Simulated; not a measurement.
An input:

Input:
```yaml
crystal:
  lattice:
    - [-3.1799208064, 3.1799208064, 6.2910314151]
    - [3.1799208064, -3.1799208064, 6.2910314151]
    - [3.1799208064, 3.1799208064, -6.2910314151]
  atoms:
    - { symbol: Cd, position: [0.0, 0.0, 0.0] }
    - { symbol: In, position: [0.5, 0.5, 0.0] }
    - { symbol: In, position: [0.25, 0.75, 0.5] }
    - { symbol: Te, position: [0.4089941691, 0.9041202306, 0.0407924972] }
    - { symbol: Te, position: [0.0958797694, 0.1366722665, 0.5048739384] }
    - { symbol: Te, position: [0.8633277335, 0.3682016719, 0.9592075028] }
    - { symbol: Te, position: [0.6317983281, 0.5910058309, 0.4951260616] }
kpoints:
  mp_grid: { grid: [6, 6, 6] }
hamiltonian:
  xc: r2scan
  pseudopotentials: { kind: paw }
scf:
  occupations: { method: gaussian, width: 0.01 }
relax:
  f_tol: 0.01
  max_steps: 60
  cell: { stress_tol: 0.004 }
output: { eigenvalues: true }
```

Question: How many symmetry operations and irreducible k-points will the run report?

Answer: 4 operations, 36 of 216 k-points.

Question: With a cutoff of 500 eV, how many plane waves at Γ?

Answer: 6491.

It took very roughly 8 core-minutes on shared server cores.

Space group I-4. The workflow started from a Materials Project entry (that database holds measured and hypothetical structures alike); the Crystallography Open Database files this formula in space group No. 82, but the cells were not matched. Its standing as an ambient phase is unchecked. Symmetry was held in the r²SCAN relaxation; its stability against distortions is not shown here. Scalar-relativistic: spin–orbit coupling is off unless named, which matters more the heavier the elements.

Potentials: the later of the program's two PAW sets.

The program is a plane-wave DFT code.
